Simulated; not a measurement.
Formation energies in the Li–Pb system, lowest calculated structure of each composition. These are PBEsol (plane waves to 420 eV, PAW, scalar-relativistic) values and carry that method's errors. Element references, the lowest calculated here: Li (Fm-3m, not the ambient form), Pb (Fm-3m).

```csv
phase,x(Pb),space group,E_f (eV/atom)
Li,0.000,Fm-3m,0.00
Li3Pb,0.250,Fm-3m,-0.34
LiPb,0.500,Cmcm,-0.22
Pb,1.000,Fm-3m,0.00
```

Problem. Construct the convex hull: which of the calculated structures lie on it, and does any lie above it?

Solution. On the hull: Li3Pb. The Cmcm cell of LiPb lies slightly above the line from Li3Pb to Pb. It is a hypothetical structure, made by putting Li in place of Sr, and a lower one may exist, so this does not show that LiPb is unstable.

This is the hull of the energies calculated here, no anion corrections; phases that were not calculated are missing from it. Values are rounded to 0.01 eV/atom. Not shown to be the ambient phase of their composition (a lower form may be missing, and a cell relaxed within its start's symmetry can be a saddle point): LiPb (Cmcm). Spin-orbit coupling is missing from these energies, which matters for elements this heavy. The compounds carry no spin polarisation.
